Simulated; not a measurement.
# Sn: from a starting cell to a relaxed one

The start is a generated cell, Sn built in the AFLOW prototype A_tI8_139_h (as in C). The cell and all atomic positions are relaxed at zero pressure with PBEsol (plane waves to 420 eV, PAW, scalar-relativistic). The first steps use a coarse 9×9×9 k-mesh.

Initial structure:
```yaml
crystal:
  lattice:
    - [-3.62803, 3.62803, 2.08286]
    - [3.62803, -3.62803, 2.08286]
    - [3.62803, 3.62803, -2.08286]
  atoms:
    - { symbol: Sn, position: [0.17916, 0.17916, 0.35832] }
    - { symbol: Sn, position: [0.82084, 0.17916, 0.00000] }
    - { symbol: Sn, position: [0.17916, 0.82084, 0.00000] }
    - { symbol: Sn, position: [0.82084, 0.82084, 0.64168] }
```

**Question.** What is the largest force in the starting geometry, and on which atom (counted from 1)?

**Answer.** 0.08 eV/Å, on Sn1, Sn2, Sn3, Sn4 (atoms numbered as listed).

**Question.** How much energy is released per atom?

**Answer.** 0.54 eV/atom.

**Question.** How does the volume change?

**Answer.** +35.0 %, from 27.42 to 37.01 Å³/atom.

**Question.** How do the shortest distances between atoms change?

**Answer.** The closest pairs of elements (up to four, under 3.6 Å), start → end: Sn–Sn 2.54 → 2.82 Å.

**Question.** Write out the relaxed structure.

**Answer.** 
```cif
data_Sn8
_chemical_formula_sum 'Sn8'
_space_group_name_H-M_alt 'I4/mmm'
_space_group_IT_number 139
_space_group_name_Hall '-I 4 2'
_cell_length_a 7.99665
_cell_length_b 7.99665
_cell_length_c 4.62977
_cell_angle_alpha 90.000
_cell_angle_beta 90.000
_cell_angle_gamma 90.000
loop_
_atom_site_label
_atom_site_type_symbol
_atom_site_symmetry_multiplicity
_atom_site_Wyckoff_symbol
_atom_site_fract_x
_atom_site_fract_y
_atom_site_fract_z
_atom_site_occupancy
Sn1 Sn 8 h 0.17848 0.17848 0.00000 1
```
(The calculation used a cell of 4 atoms; values per cell refer to that cell.)

The space group stays I4/mmm (No. 139) (the run could not lower it); the end is AFLOW prototype A_tI8_139_h (as in C), with 4 atoms in the primitive cell. Final values are on a 12×12×12 k-mesh of the relaxed cell. No spin polarisation in the result.

The run could not lose the symmetry of its start, so the end can be a saddle point.

The relaxed structure here is a generated cell of Sn: the first start was made by placing the elements on the sites of a structure type, and the end was not matched to a known phase here, so it may be hypothetical. Known forms of Sn include space group No. 141, 227.
